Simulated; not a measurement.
SiGe (Pmma), relaxed and computed with several functionals (plane waves, PAW).

| functional | a (Å) | c (Å) | V (Å³/atom) | gap (eV) | ΔH_f (eV/atom) | B₀ by P(V) fit (GPa) | electron conductivity mass (mₑ) |
|---|---|---|---|---|---|---|---|
| PBE | 3.960 | 5.596 | 21.97 | 0.27 | 0.02 | 74.1 | 0.097 |
| r²SCAN | 3.923 | 5.542 | 21.35 | 0.58 | 0.01 | 84.6 | 0.42 |
| PBEsol | 3.920 | 5.534 | 21.29 | 0.27 | 0.01 | 81.1 | 0.41 |

Typed or built starts, not in the databases checked: SiGe, Pmma (Si on 2e, Ge on 2f). All cells were relaxed under the symmetry of their starts (and spin orders); stability against distortions was not tested throughout. Scalar-relativistic: spin–orbit coupling is off unless named, which matters more the heavier the elements.

Potentials: the earlier of the program's two PAW sets. The files were generated under PBE; for other functionals the program regenerates the frozen cores, and for LDA and PBEsol the local potential too.

The program is a plane-wave DFT code.

Formation energies count from the lowest solids of the elements computed at the same level, not from gases.
